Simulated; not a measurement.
The start is a relaxed Si cell displaced along its unstable phonon at q = (½, 0, ½) of its primitive reciprocal cell (85i cm⁻¹), largest move 0.15 Å. The cell and all atomic positions are relaxed at zero pressure with PBEsol (plane waves to 420 eV, PAW, scalar-relativistic). First-step values are on the input's coarse k-mesh.

Input (later rounds restart from its end on a renewed k-mesh):
Input:
```yaml
crystal:
  lattice:
    - [0, 4.9078087484, 8.9675668538]
    - [1.295242228, 0, 4.4837834269]
    - [1.295242228, 4.9078087484, 4.4837834269]
  atoms:
    - { symbol: Si, position: [1.057904227, 0.192095773, 0.192095773] }
    - { symbol: Si, position: [0.442095773, 0.307904227, 0.307904227] }
    - { symbol: Si, position: [-0.0050831545, -0.0050831545, 0.0050831545] }
    - { symbol: Si, position: [0.5050831545, 1.0050831545, -0.0050831545] }
basis: { ecutwfc: 420, ecutrho_ratio: 4, xc_grid: 2, fft_grid_basis: typed }
kpoints: { mp_grid: { grid: [14, 14, 14] } }
hamiltonian:
  xc: pbesol
  dispersion: none
  pseudopotentials: { paw: { folder: ./paw }, kind: paw }
scf: { occupations: { method: fermi_dirac, width: 0.05 } }
relax: { f_tol: 0.01, max_steps: 100, cell: { stress_tol: 0.02 } }
output: { forces: true, stress: true }
```

```yaml
largest_initial_force: 0.08 eV/Å, on Si1, Si2 (atoms numbered as listed)
energy_released: 0.02 eV/atom
volume_change: +0.6 %, from 14.25 to 14.34 Å³/atom
relative_to_the_parent: "It does not go back: it reaches Cmcm (No. 63), 0.03 eV/atom below the parent"
Shortest distances (start → end): "The closest pairs of elements (up to four, under 3.6 Å), start → end: Si–Si 2.59 → 2.55 Å"
band_gap_at_the_end: no gap (metallic)
optimiser_moves: 14
```

Relaxed structure:

Space group Cmcm (No. 63); a = 2.5652 Å, b = 8.7783 Å, c = 5.0943 Å, α = 90.00°, β = 90.00°, γ = 90.00°

```csv
atom,site,symmetry,x,y,z
Si,4b,2/m..,0.0000,0.5000,0.0000
Si,4c,m2m,0.0000,0.2341,0.7500
```
(The calculation used a cell of 4 atoms; values per cell refer to that cell.)

Final values are on a 19×19×9 k-mesh of the relaxed cell. No spin polarisation in the result.

The run could not lose the symmetry of its start: the end is stationary, and may be a saddle point rather than a minimum.

The relaxed structure here is a generated cell of Si: the first start was made by placing the elements on the sites of a structure type, and the end was not matched to a known phase here, so it may be hypothetical. Known forms of Si include space group No. 227.
